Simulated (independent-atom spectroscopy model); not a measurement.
Rb₂NaYF₆: neutron scattering length density

Material: Rb₂NaYF₆, density 3.745 g/cm³ (from a cell in the Crystallography Open Database). Computed from tabulated neutron scattering lengths and cross sections; absorption goes as the wavelength, and magnetic scattering is left out.

Wavelength 4 Å.

```
Scattering length density                                : 3.38 × 10⁻⁶ Å⁻²
Critical q                                               : 0.0130 Å⁻¹
Absorption coefficient                                   : 0.0332 cm⁻¹
Incoherent coefficient                                   : 0.0158 cm⁻¹
N × coherent cross section (no crystal structure)        : 0.261 cm⁻¹
1/e length, absorption and incoherent                    : 204 mm
X-ray scattering length density at Cu Kα (rₑNΣf₁, Henke) : 28.4 × 10⁻⁶ Å⁻²
```
